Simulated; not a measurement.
BaGaHO2 in space group P4/mmm (No. 123; Ba on 1d, Ga on 1a, O on 2f, H on 1b) at seven volumes, DFT-PBEsol with PAW potentials, shape and atoms relaxed at each. One row is withheld.

```json
[
 {"V (Å³/atom)": "11.067", "P (GPa)": "14.29"},
 {"V (Å³/atom)": "11.432", "P (GPa)": "?"},
 {"V (Å³/atom)": "11.797", "P (GPa)": "4.00"},
 {"V (Å³/atom)": "12.162", "P (GPa)": "0.01"},
 {"V (Å³/atom)": "12.527", "P (GPa)": "-3.38"},
 {"V (Å³/atom)": "12.892", "P (GPa)": "-6.25"},
 {"V (Å³/atom)": "13.257", "P (GPa)": "-8.67"}
]
```

Problem. Fit the shown pressures and predict the withheld one.

Solution. Third-order Birch–Murnaghan: P = (3/2)B₀(x^(7/2) − x^(5/2))[1 + (3/4)(B′ − 4)(x − 1)] with x = (V₀/V)^(2/3). Least squares on the six rows gives V₀ = 12.163 Å³/atom, B₀ = 122.2 GPa, B′ = 4.52. At V = 11.432, x = 1.0422 and P = 8.72 GPa. The run itself gave 8.72 GPa.

The start of the workflow was typed in or built on a structure type; neither database checked (COD, Materials Project) lists it. Its standing as an ambient phase is unchecked. Symmetry was held in the PBEsol relaxation; phonons show weakly imaginary modes. Scalar-relativistic: spin–orbit coupling is off unless named, which matters more the heavier the elements.

Potentials: the earlier of the program's two PAW sets. The files were generated under PBE; for other functionals the program regenerates the frozen cores, and for LDA and PBEsol the local potential too.
